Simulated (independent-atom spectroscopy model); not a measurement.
## X-ray reflectivity of MgO / Si

Model calculation of the specular X-ray reflectivity by Parratt recursion with Névot-Croce roughness and Henke factors; no beam divergence or background; θ is the grazing angle of incidence, not 2θ. Photon energy 8047.8 eV; layers from the top.

```
layer  density (g/cm³)  thickness (nm)  roughness of its top (nm)
  MgO             3.07            4.21                       0.24
   Si             2.33       substrate                       0.48
```

(θ (°), log₁₀ R): (0.100, -0.01), (0.150, -0.01), (0.200, -0.03), (0.250, -0.70), (0.300, -1.15), (0.350, -1.45), (0.400, -1.69), (0.450, -1.90), (0.500, -2.09), (0.550, -2.27), (0.600, -2.44), (0.650, -2.62), (0.700, -2.79), (0.750, -2.96), (0.800, -3.13), (0.850, -3.31), (0.900, -3.48), (0.950, -3.63), (1.000, -3.77), (1.050, -3.88), (1.100, -3.97), (1.150, -4.02), (1.200, -4.06), (1.250, -4.09), (1.300, -4.12), (1.350, -4.15), (1.400, -4.18), (1.450, -4.22), (1.500, -4.27), (1.550, -4.33), (1.600, -4.39), (1.650, -4.46), (1.700, -4.54), (1.750, -4.63), (1.800, -4.72), (1.850, -4.81), (1.900, -4.90), (1.950, -4.98), (2.000, -5.06), (2.050, -5.13)

The reflectivity stays below one half from 0.25° on. Away from its ends the grid shows no minima deeper than 0.02 in log₁₀ R, and log₁₀ R is -5.1 at 2.05°.
